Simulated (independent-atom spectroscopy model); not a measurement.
Calculated for a thin film: kinematic factor at the mean atomic weight, Rutherford cross section in the laboratory frame with L'Ecuyer screening, area = atoms × cross section. Energy loss, isotope splitting and nuclear resonances are left out, resolution is ideal, and atoms about as light as the ion give no peak. Conditions: 2.3 MeV ⁴He ions, scattering angle 120°.

Question: Which composition gives this spectrum?

```
energy (keV)  relative intensity
        1066                 1.8
        2029                13.5
        2169               100.0
```

In this model the signal per atom, relative to the largest, is 0.00920 for the peak at 1066, 0.271 for the peak at 2029, 1.00 for the peak at 2169.

A. TlMo₆O₁₇
B. Tl₂Mo₂O₅
C. TlMo₃O₉
D. Tl₂MoO₄

Answer: D. Assignments: 1066 O, 2029 Mo, 2169 Tl. Intensity over signal per atom gives O 1.8/0.00920 ≈ 200, Mo 13.5/0.271 ≈ 50, Tl 100.0/1.00 ≈ 100, in the ratio 4 : 1 : 2.
